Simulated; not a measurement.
## How much do the gradients of Ba2MgC6N6O6 depend on the method?

Cell: a measured structure from the Crystallography Open Database (COD), its atoms then relaxed with PBE in this cell.

Space group R-3:H (No. 148); a = 6.9794, c = 16.9761 Å, γ = 120.00°.

| site | Wyckoff | site symmetry | x | y | z |
| --- | --- | --- | --- | --- | --- |
| Ba | 6c | 3. | 0.0000 | 0.0000 | 0.7843 |
| Mg | 3a | -3. | 0.0000 | 0.0000 | 0.0000 |
| C | 18f | 1 | 0.8449 | 0.0576 | 0.4106 |
| N | 18f | 1 | 0.7802 | 0.8390 | 0.4103 |
| O | 18f | 1 | 0.6899 | 0.1087 | 0.4117 |

One atom of each set is listed; the run and its k-mesh use a cell of 21 atoms with edges of 6.95, 6.95, 6.95 Å.

First run. All values are calculated (DFT, PBE, plane waves and PAW, scalar-relativistic, 420 eV cutoff, Γ-centred 4×4×4 k-points, Fermi–Dirac smearing 0.02 eV), not measured.

```
site  V_zz (10²¹ V/m²)     η
  Ba             11.23  0.00
  Mg             -0.59  0.00
   C              2.59  0.22
   N             -5.68  0.78
   O             12.11  0.94
```

Second run. The same atoms and settings, except that the functional is r2SCAN and the cutoff is 500 eV.

Question: What does the second run give?

Answer: 

```tsv
site	V_zz	η	change of V_zz
Ba	11.48	0.00	+0.25
Mg	-0.55	0.00	+0.04
C	3.02	0.18	+0.43
N	-5.80	0.81	-0.12
O	12.62	0.92	+0.51
```

The largest change of V_zz is on O, from 12.11 to 12.62. In per cent, |V_zz| changes by +2 on Ba, -6 on Mg, +16 on C, +2 on N, +4 on O (all sites that start above 0.5).

Without spin–orbit coupling (the program notes it for Ba) the gradients can shift by some per cent, and by up to a factor of two, as the program warns.
For the second run: The largest force is 0.4 eV/Å, so the atoms aren't at the calculated equilibrium and relaxing them would move these values.

Time and hardware: of two timed runs behind this (inputs of 21 atoms), the shorter took 60 s of wall time and the longer 99 s, on 2 threads of Intel Xeon at 2.5 GHz (Skylake/Cascade Lake). Launch command: `dft run input.yaml --threads 2 --pin off --max-ram 5120MiB --backend cpu --events-out ev --progress --plain --runs-dir out`. The hosts were shared, so the times are rough. The program was a development build.
